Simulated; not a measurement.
AlCo (rock salt, Fm-3m), DFT-PBEsol with PAW potentials, all energies at zero smearing, with the estimated change up to a 700 eV cutoff added, with one set of potentials and settings (totals compare only within such a set). Cell of 2 atoms (1 Co, 1 Al): -5617.012 eV.

```
element                                reference phase  E (eV/atom)
-------  ---------------------------------------------  -----------
Co       P6_3/mmc, 2 atoms in the cell, spin-polarised   -5093.0002
Al                          Fm-3m, 1 atoms in the cell    -524.5512
```

Formation energy per atom, worked out: (-5617.012 − 1×(-5093.0002) − 1×(-524.5512))/2 = 0.270 eV/atom (26 kJ per mol of atoms), at 0 K, without zero-point energy or fitted corrections.

The start of the workflow was typed in or built on a structure type; neither database checked (COD, Materials Project) lists it. Its standing as an ambient phase is unchecked. Symmetry was held in the PBEsol relaxation. At this level the phase is mechanically unstable. The workflow began spin-polarised and lost its moments. Its formation energy is positive at this level, so the cell may be metastable or incomplete. The references are the lowest solids computed at this level, not always the standard phases.

Potentials: the earlier of the program's two PAW sets. The files were generated under PBE; for other functionals the program regenerates the frozen cores, and for LDA and PBEsol the local potential too.
